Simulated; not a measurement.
B6P:
```
B6P
1.0
    2.98963     1.72606     3.94286
   -2.98963     1.72606     3.94286
    0.00000    -3.45213     3.94286
B P
12 2
Direct
  0.18389   0.71752   0.18389
  0.81611   0.28248   0.81611
  0.18389   0.18389   0.71752
  0.81611   0.81611   0.28248
  0.71752   0.18389   0.18389
  0.28248   0.81611   0.81611
  0.01277   0.32657   0.01277
  0.98723   0.67343   0.98723
  0.01277   0.01277   0.32657
  0.98723   0.98723   0.67343
  0.32657   0.01277   0.01277
  0.67343   0.98723   0.98723
  0.40514   0.40514   0.40514
  0.59486   0.59486   0.59486
```

x, y and z are the axes in which the lattice vectors are written.

Q: Give the high-frequency dielectric tensor and the Born effective charge tensors of the independent atoms from DFPT, plane-wave PAW r²SCAN.

A: 
ε∞:
```
7.30  0.00  0.00
0.00  7.30  0.00
0.00  0.00  7.27
```
Z* of atom 1 (B), rows: field, columns: displacement, in e:
```
 0.06  -0.33   0.13
-0.33  -0.33  -0.08
 0.28  -0.16  -0.39
```
Z* of atom 7 (B), rows: field, columns: displacement, in e:
```
-0.05  -0.14  -0.20
-0.14  -0.21   0.12
-0.32   0.19   0.01
```
Z* of atom 13 (P), rows: field, columns: displacement, in e:
```
0.80  0.00  0.00
0.00  0.80  0.00
0.00  0.00  1.12
```

Static charges for comparison (Bader): B1 +0.12, B7 +0.14, P13 -0.81 e. Born charges measure polarisation by displacement and can exceed these by far.

Space group R-3m. The workflow started from a Materials Project entry (that database holds measured and hypothetical structures alike); the Crystallography Open Database copy checked does not list it. Whether it is the stable phase at ambient conditions was not checked. Symmetry was held in the r²SCAN relaxation; phonons on a q-mesh show no instability.

Potentials: the earlier of the program's two PAW sets.
